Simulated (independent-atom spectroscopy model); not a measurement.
**Angle-resolved photoemission from 0.62 nm LiNbO₃ on SiC**

Calculated: angle-resolved photoelectron peak ratio of a uniform film on a substrate, with effective attenuation lengths from TPP-2M inelastic mean free paths (nominal band gaps) corrected for elastic scattering by the single-scattering albedo, Dirac-Hartree-Slater cross sections, magic-angle geometry in the dipole approximation. Angles are from the surface normal. Film LiNbO₃ (4.35 g/cm³) on SiC (3.21 g/cm³), photon energy 5414.7 eV, peaks Nb 2p3/2 (film) and Si 1s (substrate).

Attenuation lengths: 4.62 nm for the film peak in the film, 5.31 nm for the substrate peak in the film and 5.94 nm in the substrate.

The ratio is R = R∞·[1 − exp(−d/(L_f cos θ))]/exp(−d/(L_s cos θ)), with L_f and L_s the first two lengths and R∞ = 0.8436 the ratio of the bulk signals, which holds the third.

| emission angle (°) | film/substrate ratio |
| --- | --- |
| 0 | 0.119 |
| 10 | 0.121 |
| 20 | 0.127 |
| 30 | 0.139 |
| 40 | 0.158 |
| 45 | 0.172 |
| 50 | 0.191 |
| 55 | 0.216 |
